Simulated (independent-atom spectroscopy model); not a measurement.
**X-ray reflectivity of Ir / SiC**

Simulated: specular X-ray reflectivity by Parratt recursion with Névot-Croce roughness and Henke factors; no beam divergence or background; θ is the grazing angle of incidence, not 2θ. Photon energy 8047.8 eV; layers from the top.

```csv
layer,density (g/cm³),thickness (nm),roughness of its top (nm)
Ir,22.13,11.2,0.37
SiC,3.21,substrate,0.62
```

(θ (°), log₁₀ R): (0.100, -0.01), (0.150, -0.02), (0.200, -0.03), (0.250, -0.04), (0.300, -0.05), (0.350, -0.06), (0.400, -0.08), (0.450, -0.10), (0.500, -0.13), (0.550, -0.20), (0.600, -0.33), (0.650, -0.69), (0.700, -1.44), (0.750, -1.39), (0.800, -1.20), (0.850, -1.29), (0.900, -1.61), (0.950, -2.18), (1.000, -2.57), (1.050, -2.18), (1.100, -2.00), (1.150, -2.02), (1.200, -2.20), (1.250, -2.56), (1.300, -3.07), (1.350, -3.13), (1.400, -2.82), (1.450, -2.68), (1.500, -2.69), (1.550, -2.84), (1.600, -3.12), (1.650, -3.50), (1.700, -3.66), (1.750, -3.47), (1.800, -3.32), (1.850, -3.29), (1.900, -3.38), (1.950, -3.57), (2.000, -3.84), (2.050, -4.06), (2.100, -4.04), (2.150, -3.93), (2.200, -3.87), (2.250, -3.90), (2.300, -4.02), (2.350, -4.21), (2.400, -4.40), (2.450, -4.50), (2.500, -4.48), (2.550, -4.43), (2.600, -4.43), (2.650, -4.50), (2.700, -4.62), (2.750, -4.76), (2.800, -4.89), (2.850, -4.95), (2.900, -4.95), (2.950, -4.96), (3.000, -4.99), (3.050, -5.07)

The reflectivity stays below one half from 0.6° on. Away from its ends the grid shows 6 minima deeper than 0.02 in log₁₀ R, and log₁₀ R is -5.1 at 3.05°.
